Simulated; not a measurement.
TbMg:
```xyz
2
Lattice="3.8083 0.0000 0.0000 0.0000 3.8083 0.0000 0.0000 0.0000 3.8083" Properties=species:S:1:pos:R:3 pbc="T T T"
Tb     1.9042     1.9042     1.9042
Mg     0.0000     0.0000     0.0000
```
Starting moments (μB, in the order of the atoms Tb Mg): 6.7 0.0.

Relaxed with r²SCAN. Special points in fractions of this cell's reciprocal vectors: Γ (0.000, 0.000, 0.000); X (0.000, 0.500, 0.000); M (0.500, 0.500, 0.000); R (0.500, 0.500, 0.500).

Task: List the band energies nearest the Fermi level at these points for plane-wave PAW r²SCAN.

Result: In eV from the Fermi level; about four levels below and three above (degenerate sets whole), none deeper than 8.9 eV; points with the same levels are listed once.

| k | below | above |
|---|---|---|
| Γ ↑ | -5.92 -5.92 -5.92 -4.64 -0.93 -0.93 | 3.89 3.89 3.89 |
| X ↑ | -4.65 -3.61 -2.98 -0.15 | 1.59 1.59 4.21 |
| M ↑ | -2.78 -1.08 -0.21 -0.21 | 2.21 2.21 4.87 |
| R ↑ | -4.69 -1.51 -1.51 -1.51 | 2.41 3.30 3.30 3.30 |
| Γ ↓ | -5.61 -1.03 | 0.28 0.28 0.28 |
| X ↓ | -2.60 -2.57 -1.05 | 0.25 0.34 0.34 |
| M ↓ | -2.53 -1.08 | 0.24 0.24 0.31 0.31 |
| R ↓ | -1.23 -1.07 -1.07 -1.07 | 0.28 0.28 0.28 |

Space group Pm-3m (CsCl type). The workflow started from an entry of the Crystallography Open Database (COD). Whether it is the stable phase at ambient conditions was not checked. Symmetry was held in the r²SCAN relaxation; whether a distortion lowers the energy is not shown. The final state is ferromagnetic, the only order run, not a proven ground state. The cell computed holds one magnetic atom, so no antiferromagnetic order was within reach. The 4f shell is in the valence, and the state reached may lie above the lowest one. Other orbital occupations within this spin state were not tried. No Hubbard U is applied. Spin–orbit coupling is left out wherever it is not named.

Potentials: the later of the program's two PAW sets.
